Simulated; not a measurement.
Cs₂Se (anti-fluorite, Fm-3m) at seven volumes, the unnamed program at the PBEsol level (PAW), scaled uniformly. One row is withheld.

```tsv
V (Å³/atom)	P (GPa)	gap on the k-mesh (eV)
43.198	1.60	2.01
44.622	0.97	1.96
46.046	?	?
47.470	0.00	1.85
48.894	-0.38	1.80
50.318	-0.70	1.76
51.743	-0.97	1.71
```

### Question
Fit the shown pressures and predict the withheld one.

### Answer
P = (3/2)B₀(x^(7/2) − x^(5/2))[1 + (3/4)(B′ − 4)(x − 1)] with x = (V₀/V)^(2/3). Least squares on the six rows gives V₀ = 47.462 Å³/atom, B₀ = 13.7 GPa, B′ = 4.58. At V = 46.046, x = 1.0204 and P = 0.44 GPa. The run itself gave 0.45 GPa.

### Question
Do the same for the gap.

### Answer
A parabola in y = ln(V/V₀) gives E_g = 1.85 + (-1.7)y + (0)y² eV; at y = -0.0303 that is 1.90 eV. The run gave 1.90 eV.

The workflow started from a Materials Project entry (that database holds measured and hypothetical structures alike); the Crystallography Open Database copy checked does not list it. Whether it is the stable phase at ambient conditions was not checked. The cell was relaxed with PBEsol under the symmetry of its start; whether a distortion lowers the energy is not shown. Spin–orbit coupling is left out wherever it is not named.

Potentials: the later of the program's two PAW sets.
